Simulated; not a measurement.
**ThSb (antiNiAs structure)**

Level of theory: DFT, PBEsol, scalar-relativistic, no spin polarisation; plane waves to 420 eV with PAW datasets, 8×8×4 k-mesh, Gaussian smearing of 0.05 eV. The datasets are the program's generated set soft_2.

```xyz
4
Lattice="4.2916 0.0000 0.0000 -2.1458 3.7166 0.0000 0.0000 0.0000 7.7727" Properties=species:S:1:pos:R:3 pbc="T T T"
Th    0.0000    2.4777    1.9432
Th    2.1458    1.2389    5.8295
Sb    0.0000    0.0000    0.0000
Sb    0.0000    0.0000    3.8863
```

This is a trial structure; measured cells of the compound in the Crystallography Open Database are in space group Fm-3m (rock salt).

The cell is relaxed to zero pressure at this level.

The cell has space group P6_3/mmc (read at 0.01 Å). In it the stress is -0.08, -0.08, -0.11, 0.00, 0.00, 0.00 GPa and the largest force component 0.000 eV/Å. Each change below starts from this cell, without further relaxation. Stress is in GPa, positive in compression, in the order xx, yy, zz, yz, xz, xy; energies are counted from the cell above and are free energies with the smearing's entropy, which match forces and stress in a metal.

Task: What happens when atom 1 (Th) is moved by 0.02 Å along x?

Result: The energy changes by 1.3 meV per cell, and the force on it along the shift is -0.131 eV/Å (−F/u = 6.54 eV/Å²). Stress: -0.07, -0.07, -0.10, 0.00, 0.00, 0.16.
```tsv
atom	Fx (eV/Å)	Fy	Fz
Th1	-0.131	-0.002	0.000
Th2	-0.007	0.000	0.000
Sb3	0.069	0.001	-0.001
Sb4	0.069	0.001	0.001
```
In a harmonic crystal the energy would rise by −½F·u = ½ × 6.54 × 0.02² eV = 1.3 meV, which matches.

Task: A single strain component, atoms carried along, gave the stress 0.00, -0.04, -0.05, 0.00, -1.26, 0.00. Which component, and about how large?

Result: An engineering strain of 2 % in xz; the energy changes by 9.7 meV per cell.

For elements this heavy, spin–orbit coupling would shift levels and gaps; it isn't included here.

Run times: 3 timed runs behind this (PBEsol single point; inputs of 4 atoms) took 3.5 to 5.8 s of wall time each, on 4 threads (processor not recorded). The program was a development build.
